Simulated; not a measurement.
PaBr₄, relaxation

Input:

```yaml
crystal:
  lattice:
    - [-4.4501018, 4.4501018, 4.01285812]
    - [4.4501018, -4.4501018, 4.01285812]
    - [4.4501018, 4.4501018, -4.01285812]
  atoms:
    - { symbol: Br, position: [0.361, 0.804, 0.557] }
    - { symbol: Br, position: [0.804, 0.747, 0.443] }
    - { symbol: Br, position: [0.747, 0.804, 0.943] }
    - { symbol: Br, position: [0.804, 0.361, 0.057] }
    - { symbol: Br, position: [0.639, 0.196, 0.443] }
    - { symbol: Br, position: [0.196, 0.639, 0.943] }
    - { symbol: Br, position: [0.253, 0.196, 0.057] }
    - { symbol: Br, position: [0.196, 0.253, 0.557] }
    - { symbol: Pa, position: [0.125, 0.875, 0.25] }
    - { symbol: Pa, position: [0.875, 0.125, 0.75] }
  symmetry: { tolerance: 0.0003 }
kpoints:
  mp_grid: { grid: [6, 6, 6], shift: [0, 0, 0] }
magnetization:
  spin_polarized: false
scf:
  occupations: { method: fermi_dirac, width: 0.0126 }
  lower_state_search: "off"
hamiltonian:
  pseudopotentials: { kind: paw }
  xc: r2scan
basis:
  ecutwfc: 500
  fft_grid_basis: typed
relax:
  max_steps: 60
  cell: { p_target: 0.0 }
  f_tol: 0.03
output:
  forces: true
  stress: true
  eigenvalues: true
  bader: true
  populations: true
  elf: true
  write_potential: true
  volumetric_format: npy
  dos:
    e_range: [-12, 8]
    de: 0.05
    projected: { site_lists: { Br: [Br], Pa: [Pa] } }
  write_density: true
checkpoint:
  read: saved_state
```

Run with:

```bash
dft run input.yaml --threads 2 --pin off --max-ram 2560MiB --backend cpu --events-out ev --progress --plain --runs-dir out
```

Origin of the cell: a database entry, scaled a little.

The saved state is a converged single point of the same cell.

Steps («new basis» is an SCF on plane waves selected anew at the same cell):

```csv
step,ΔF (meV/atom),max force component (eV/Å),P (GPa),volume (Å³),SCF iterations,step was
1,0.0,0.430,1.14,317.87,11,accepted
2,3.9,0.421,-0.71,311.02,8,rejected
3,-10.1,0.026,-0.28,319.44,11,accepted
4,-10.3,0.019,-0.09,317.82,7,accepted
5,-10.3,0.012,0.03,317.68,8,accepted
6,-10.3,0.002,0.00,317.46,10,accepted
7,-10.3,0.002,0.00,317.46,4,new basis
```

The starting structure.

Space group I4_1/amd (No. 141); the run's cell has a = 7.464 Å, b = 7.464 Å, c = 7.464 Å, α = 106.80°, β = 106.80°, γ = 114.95°. Shortest distances: Br–Pa 2.79 Å, Br–Br 3.31 Å.

The relaxed structure.

Space group I4_1/amd (No. 141); the run's cell has a = 7.457 Å, b = 7.457 Å, c = 7.457 Å, α = 107.05°, β = 107.05°, γ = 114.43°. Shortest distances: Br–Pa 2.83 Å, Br–Br 3.33 Å.

```xyz
10
Lattice="-4.4333 4.4333 4.0381 4.4333 -4.4333 4.0381 4.4333 4.4333 -4.0381" Properties=species:S:1:pos:R:3 pbc="T T T"
Br    4.4333    0.5526    2.4386
Br    1.6641    2.2166    4.4576
Br    4.4333    3.8807    2.4386
Br   -1.6641    2.2166    4.4576
Br    0.0000    3.8807    1.5995
Br    6.0974    2.2166   -0.4195
Br    0.0000    0.5526    1.5995
Br    2.7692    2.2166   -0.4195
Pa    4.4333   -2.2166    3.0286
Pa    0.0000    6.6499    1.0095
```

| Property | Result |
| --- | --- |
| Free energy lowered by | 10.3 meV/atom |
| Volume change | -0.13 % |
| Final pressure | 0.00 GPa |
| Relaxation steps listed | 7 |
| Formation energy (elements under the same functional, gases as molecules, uncorrected) | -1.595 eV/atom |
| Gap on the mesh | none (metal) |

Caveats: no spin-orbit coupling, though heavy elements are present; the relaxation held the start's symmetry, so the end may be a saddle point.

Time: 710 s of wall time on 2 CPU thread(s) of a shared host, from a saved density.
